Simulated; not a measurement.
The relaxed structure here is a generated cell of TiAl: the first start was made by placing the elements on the sites of a structure type, and the end was not matched to a known phase here, so it may be hypothetical. Known forms of TiAl include space group No. 123.

The end point of a relaxation of TiAl. Space group I4₁/amd (No. 141). The numbers are results of PBE (plane waves to 420 eV, PAW, scalar-relativistic), not measurements.

```cif
data_Al4Ti4
_chemical_formula_sum 'Ti4 Al4'
_space_group_name_H-M_alt 'I41/amd :1'
_space_group_IT_number 141
_space_group_name_Hall 'I 4bw 2bw -1bw'
_cell_length_a 3.85822
_cell_length_b 3.85822
_cell_length_c 8.82484
_cell_angle_alpha 90.000
_cell_angle_beta 90.000
_cell_angle_gamma 90.000
loop_
_atom_site_label
_atom_site_type_symbol
_atom_site_symmetry_multiplicity
_atom_site_Wyckoff_symbol
_atom_site_fract_x
_atom_site_fract_y
_atom_site_fract_z
_atom_site_occupancy
Ti1 Ti 4 a 0.00000 0.00000 0.00000 1
Al1 Al 4 b 0.00000 0.00000 0.50000 1
```
(The calculation used a cell of 4 atoms; values per cell refer to that cell.)

| Quantity | Result |
|---|---|
| Volume per atom | 16.42 Å³ |
| Band gap | no gap (metallic) |
| Density of states at the Fermi level | about 0.51 states/eV/atom (0.05 eV Fermi–Dirac broadening, 17×17×17 k-mesh) |
| Shortest distances | Al–Ti 2.73 Å; Al–Al 2.93 Å; Ti–Ti 2.93 Å |
| k-mesh | 17×17×17 |

No spin polarisation in the result.

The run could not lose the symmetry of its start; a randomly shaken copy of 8 atoms returns to this structure.

All atoms sit on sites fixed by symmetry, so only the cell could relax.
